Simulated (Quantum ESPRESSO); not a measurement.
Field gradients of Cs(BH)3 from PBE PAW (JTH datasets; density from pw.x of a modified build of Quantum ESPRESSO, gradients reconstructed from it by a script), 30 Ha, k-mesh 4×4×4 through Γ:

```xyz
14
Lattice="0.0000 4.8161 4.9621 4.8161 0.0000 4.9621 4.8161 4.8161 0.0000" Properties=species:S:1:pos:R:3 pbc="T T T"
Cs     2.4081     2.4081     2.4810
Cs     7.2242     7.2242     7.4431
B      4.8161     8.4078     4.9621
B      4.8161     1.2244     4.9621
B      1.2244     4.8161     4.9621
B      8.4078     4.8161     4.9621
B      4.8161     4.8161     8.7018
B      4.8161     4.8161     1.2223
H      4.8161     4.8161     7.4912
H      4.8161     4.8161     2.4329
H      7.1981     4.8161     4.9621
H      2.4342     4.8161     4.9621
H      4.8161     7.1981     4.9621
H      4.8161     2.4342     4.9621
```
The cell was made here from a computed Materials Project entry: strained by +2 % along the cube axis and by -1 % across it, atoms relaxed (PBE without dispersion, pw.x of Quantum ESPRESSO, symmetry kept). The parent is Cs(BH)3 in Fm-3m; whether this form has been observed was not checked. Stability against distortions was not tested.

Vzz is the sum of three terms, each taken along its main axis: the smooth valence density, the ions (nucleus and frozen core) with the augmentation charges of all other spheres, and the all-electron minus smooth density in the atom's own sphere. The split hangs on the datasets.  Cores are frozen. Against all-electron runs on small test molecules, this scheme's |Vzz| missed by +19 % on B, −3 to +1 % on H. Cs had no test against all-electron runs. Spin–orbit coupling is left out, a limit on Cs.

```tsv
site	smooth valence density	ions and other spheres	own sphere	Vzz (a.u.)
Cs (atoms 1, 2)	0.000	0.000	___	___
B1 (atoms 3, 4, 5, 6)	-0.364	0.336	___	___
B2 (atoms 7, 8)	-0.363	0.338	___	___
H1 (atoms 9, 10)	-0.326	0.519	___	___
H2 (atoms 11, 12, 13, 14)	-0.332	0.526	___	___
```

**Question.** Some entries are withheld; supply them.

**Answer.** 
- Cs (atoms 1, 2), own sphere: -0.080
- Cs (atoms 1, 2), Vzz (a.u.): -0.081
- B1 (atoms 3, 4, 5, 6), own sphere: -0.050
- B1 (atoms 3, 4, 5, 6), Vzz (a.u.): -0.079
- B2 (atoms 7, 8), own sphere: -0.048
- B2 (atoms 7, 8), Vzz (a.u.): -0.073
- H1 (atoms 9, 10), own sphere: -0.001
- H1 (atoms 9, 10), Vzz (a.u.): 0.192
- H2 (atoms 11, 12, 13, 14), own sphere: -0.001
- H2 (atoms 11, 12, 13, 14), Vzz (a.u.): 0.193
